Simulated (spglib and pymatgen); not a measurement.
**SiSe2: one structure**

```
CELL_PARAMETERS angstrom
     -3.35162     4.74261     2.94698
      3.35162    -4.74261     2.94698
      3.35162     4.74261    -2.94698
ATOMIC_POSITIONS crystal
  Si 0.25000 0.25000 0.00000
  Si 0.75000 0.75000 0.00000
  Se 0.87364 0.18927 0.06291
  Se 0.12636 0.81073 0.93709
  Se 0.62636 0.68927 0.31563
  Se 0.37364 0.31073 0.68437
```

Compute the reciprocal basis b1, b2, b3 (a_i·b_j = 2π δ_ij).

rows in 1/Å:
```
0.0000  0.6624  1.0660
0.9373  0.0000  1.0660
0.9373  0.6624  0.0000
```

Zone volume 1.324 Å⁻³.

How many irreducible k-points remain of a Γ-centred 10×10×10 mesh, with time reversal?

171 of 1000.

The structure is the DFT-relaxed one (GGA, GGA+U or r2SCAN) of Materials Project entry mp-1179443. By spglib and pymatgen, symprec 0.01 Å.
